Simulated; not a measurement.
# EuFe2As2 (ThCr2Si2-type structure)

The computed numbers are results of PBE with spin–orbit coupling (two-component spinors) in a plane-wave PAW code at 420 eV, 10×10×10 k-mesh, Gaussian smearing of 0.05 eV; PAW files: the program's generated set soft_2.

```xyz
5
Lattice="-1.9862 1.9862 5.3640 1.9862 -1.9862 5.3640 1.9862 1.9862 -5.3640" Properties=species:S:1:pos:R:3 pbc="T T T"
Eu    0.0000    0.0000    0.0000
Fe    0.0000    1.9862    2.6820
Fe    1.9862    0.0000    2.6820
As    0.0000    0.0000    3.8599
As    0.0000    0.0000    6.8681
```

The Crystallography Open Database holds a cell of this formula and space group, from which this one stands far in volume, proportions or bonds. The database's entry of this formula in the relaxed cell's space group, I4/mmm, has axes of 3.906 × 3.906 × 12.125 Å and 18.50 Å³/atom (2008), the relaxed one 3.972 × 3.972 × 10.728 Å and 16.93.

Magnetic state: ferromagnetic, site spin moments Eu 6.29 μB, along [001] (Cartesian), which lowers the symmetry.

At this volume the pressure is 0.09 GPa.

Path: Γ–X–P–N–Γ–M–S | S0–Γ | X–R | G–M, with Γ = (0.000, 0.000, 0.000), X = (0.000, 0.000, 0.500), P = (0.250, 0.250, 0.250), N = (0.000, 0.500, 0.000), M = (0.500, 0.500, -0.500), S = (0.284, 0.716, -0.284), S0 = (-0.284, 0.284, 0.284), R = (-0.069, 0.069, 0.500), G = (0.500, 0.500, -0.069) in reciprocal vectors of the calculation's cell.

Q: Is it a metal or an insulator, and if it has a gap, where are the band edges on this path?

A: A metal: bands cross the Fermi level.

Levels between -5 and 3 eV from the Fermi level at the path's named points:
| point | below E_F (eV) | above E_F (eV) |
| --- | --- | --- |
| Γ | -3.74 -3.70 -3.59 -3.54 -3.40 -3.31 -3.18 -3.14 -3.06 -3.03 -2.48 -2.47 -1.10 -0.89 -0.81 -0.79 -0.77 -0.49 -0.48 -0.44 -0.41 -0.37 -0.34 -0.32 -0.29 -0.27 -0.25 -0.21 -0.19 -0.07 | 0.41 0.47 0.49 2.02 2.10 2.30 2.39 2.70 |
| X | -4.29 -4.21 -3.53 -3.48 -3.42 -3.32 -2.27 -2.18 -2.02 -1.92 -1.66 -1.66 -1.65 -1.64 -0.94 -0.83 -0.79 -0.74 -0.70 -0.57 -0.49 -0.48 -0.47 -0.46 -0.43 -0.37 -0.31 -0.25 -0.16 -0.16 | 0.25 0.68 0.71 0.71 0.74 |
| P | -4.19 -4.12 -3.53 -3.47 -3.39 -3.33 -2.69 -2.56 -1.73 -1.68 -1.66 -1.65 -1.65 -1.65 -0.86 -0.84 -0.75 -0.72 -0.71 -0.68 -0.50 -0.49 -0.46 -0.46 -0.43 -0.36 -0.31 -0.26 -0.17 -0.16 | 0.23 0.69 0.71 0.72 0.73 |
| N | -3.80 -3.76 -3.65 -3.57 -3.32 -3.30 -2.94 -2.87 -1.53 -1.51 -1.41 -1.37 -1.23 -1.23 -1.22 -1.19 -1.01 -0.90 -0.80 -0.73 -0.67 -0.57 -0.45 -0.34 -0.29 -0.21 -0.10 | 0.50 0.71 0.94 1.17 1.26 1.52 1.99 2.23 2.88 |
| M | -3.73 -3.71 -3.66 -3.63 -3.45 -3.44 -3.24 -3.19 -3.12 -3.04 -2.46 -2.46 -1.76 -1.53 -0.70 -0.66 -0.60 -0.45 -0.45 -0.37 -0.29 -0.27 -0.25 -0.20 -0.15 -0.10 -0.02 | 0.12 0.19 0.47 0.49 0.83 0.98 1.16 1.59 2.65 2.72 2.81 2.90 |
| S and S0 | -4.49 -4.40 -4.04 -3.94 -3.74 -3.70 -3.38 -3.37 -2.70 -2.65 -1.74 -1.72 -1.43 -1.37 -1.21 -1.17 -1.14 -1.13 -1.03 -1.02 -0.78 -0.67 -0.51 -0.42 -0.30 -0.30 -0.21 -0.09 | 0.12 0.46 0.58 0.64 0.74 2.06 2.16 2.26 2.29 2.39 2.51 2.97 |
| R and G | -4.33 -4.24 -3.59 -3.53 -3.43 -3.43 -2.20 -2.15 -2.12 -2.06 -1.68 -1.67 -1.63 -1.61 -0.95 -0.88 -0.77 -0.72 -0.67 -0.51 -0.50 -0.48 -0.44 -0.43 -0.36 -0.32 -0.28 -0.18 -0.15 -0.13 | 0.23 0.69 0.71 0.83 0.87 |

Without a U the 4f levels of Eu lie too near the Fermi level, so their share of the states there, and what hangs on it, is overstated. Site moments are of spin, integrated over Gaussian weights of 0.5 Å, which gives about a tenth less on f atoms than spheres do. Only parallel moments were tried, so the real magnetic order may be another.

On the Eu 4f shell the spin moment is 6.64 μB and the orbital moment 0.25 μB, opposed to it, 6.39 μB net (projected on atomic orbitals, along the moments' axis).

Cost: the run behind this (5 atoms in its input, 2 SCF iterations) needed 8 min of wall time on 4 threads of Arm Neoverse V2, with a peak memory of 3.7 GiB. Launch command: `dft run input.yaml --threads 4 --pin off --max-ram 7168MiB --backend cpu --events-out ev --progress --plain --runs-dir out`. The host was shared, so the time is rough. The program was a development build.
